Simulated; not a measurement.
# TiO$_{2}$: a faulty run and its cure

Intended: TiO$_{2}$, LDA, plane waves and PAW. The input:

```yaml
crystal:
  lattice:
    - [2.706034, -2.706655, 0.0]
    - [2.706034, 2.706655, 0.0]
    - [-2.633531, 0.0, 4.796637]
  atoms:
    - { symbol: Ti, position: [0.13411, 0.86589, 0.25] }
    - { symbol: Ti, position: [0.86589, 0.13411, 0.75] }
    - { symbol: O, position: [0.331221, 0.088755, 0.667149] }
    - { symbol: O, position: [0.668779, 0.911245, 0.332851] }
    - { symbol: O, position: [0.911245, 0.668779, 0.832851] }
    - { symbol: O, position: [0.088755, 0.331221, 0.167149] }
basis:
  ecutwfc: 420
kpoints:
  mp_grid: { grid: [8, 8, 6] }
hamiltonian:
  xc: lda
scf:
  occupations: { method: gaussian, width: 0.02 }
  max_iter: 12
  convergence: { dr2_threshold: "1e-19 eV" }
output:
  forces: true
  stress: true
  eigenvalues: true
```

Command:

```bash
dft run input.yaml --threads 1 --pin off --max-ram 2560MiB --backend cpu --events-out ev --progress --plain --runs-dir out
```

Output, shortened (HF is the Harris–Foulkes energy, dr2 the density residual in eV):

```text
Pseudopotential: Ti, paw, valence charge 12, recommended cutoff 420 eV (normal)
Pseudopotential: O, paw, valence charge 6, recommended cutoff 420 eV (normal)
Crystal: 6 atoms, lattice volume = 70.264 Å³
Basis set: ecut = 420 eV, 1363 PW (Γ)
Bands: 30, of which v1, the nominal top of the filled ones, is band 24 counted from 1 (23 counted from 0)
Symmetry: 4 space group operations
Space group: C2/c (ITA 15), of the structure as read, at distance tolerance 4.1e-5 Å
k-points: 114 of 384
PAW frozen core: Ti, regenerated for the run's functional, and the local potential with it (the file was generated under x = pbe(κ = 0.804, μ = 0.2195), c = pbe(β = 0.0667))
PAW frozen core: O, regenerated for the run's functional, and the local potential with it (the file was generated under x = pbe(κ = 0.804, μ = 0.2195), c = pbe(β = 0.0667))
Initial density: superposition of atomic densities, corrected by the library's trained network
SCF iter   1: HF=-7130.334520 eV  Δρ=2.03e-2  dr2=2.66e-1
SCF iter   2: HF=-7130.292236 eV  Δρ=1.09e-2  dr2=6.70e-2
SCF iter   3: HF=-7130.279987 eV  Δρ=3.48e-3  dr2=6.49e-3
automatic band count: iteration 3 solves 29 bands in place of 30: the levels show a gap, and the empty bands left out lie too high to hold charge; the band table lists the bands solved (type scf.n_extra_bands for more)
SCF iter   4: HF=-7130.278242 eV  Δρ=8.02e-4  dr2=4.32e-4
   ...
SCF iter  10: HF=-7130.278201 eV  Δρ=3.10e-7  dr2=6.03e-11
SCF iter  11: HF=-7130.278201 eV  Δρ=2.52e-7  dr2=4.11e-11
SCF iter  12: HF=-7130.278201 eV  Δρ=8.10e-8  dr2=4.61e-12
automatic band count: iteration 12 solves 30 bands in place of 29: the SCF can't look for a level among the bands left out, or has no iteration left to take one in, so it keeps every band
Error: did not converge after 12 iterations: dr2 = 4.61e-12 (threshold 1.00e-19), under the density mixer `msr1`, which `scf.mixing.algorithm: auto` chose by the deck's other keys (type `scf.mixing.algorithm: msr1` to keep it); raise `scf.max_iter`, which need not help a stalled SCF …
```

Task: Which fault does the input hold?
A. An atom left out of the cell, with fixed occupations
B. A smearing wider than the gap allows
C. An SCF threshold too tight for the iterations allowed
D. No empty bands beside a smearing
E. No spin polarisation on a magnet

Result: C. The residual can't fall so far within the iterations allowed. The cure is the default threshold.

The change to the input:

```diff
 scf:
-  max_iter: 12
-  convergence: { dr2_threshold: "1e-19 eV" }
```

Result of the mended run: a pressure of -12.95 GPa, a largest force of 0.346 eV/Å, a gap on the mesh of 1.97 eV.

Cost: of two timed runs behind this (inputs of 6 atoms; 1 unconverged or failed), the shorter lasted 20 s of wall time and the longer 25 s, on one thread of Arm Neoverse V1 or Intel Xeon at 2.5 GHz (Skylake/Cascade Lake). The hosts were shared with other jobs. The program was a development build.
